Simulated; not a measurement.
In r²SCAN (plane waves, PAW), Co2SiB2 in the orthorhombic phase (Cmmm; Si on 2a, Co on 4j, B on 4i) relaxes to a = 2.972 Å, b = 10.360 Å, c = 2.722 Å. Its formation energy from the elements is -6.5 kJ/mol of atoms, with no fitted shifts.

Electronic character: metallic (no gap). The magnetic state found is non-magnetic (starting moments vanished).

An equation-of-state fit gives a bulk modulus of 268 GPa. Bader charges are Si +0.74, Co +0.12, B -0.48 e.

The start of the workflow was typed in or built on a structure type; neither database checked (COD, Materials Project) lists it. Its standing as an ambient phase is unchecked. The cell was relaxed with r²SCAN under the symmetry of its start; whether a distortion lowers the energy is not shown. The workflow began spin-polarised and lost its moments. The references are the lowest solids computed at this level, not always the standard phases.

Potentials: the earlier of the program's two PAW sets. The files were generated under PBE; for other functionals the program regenerates the frozen cores, and for LDA and PBEsol the local potential too.
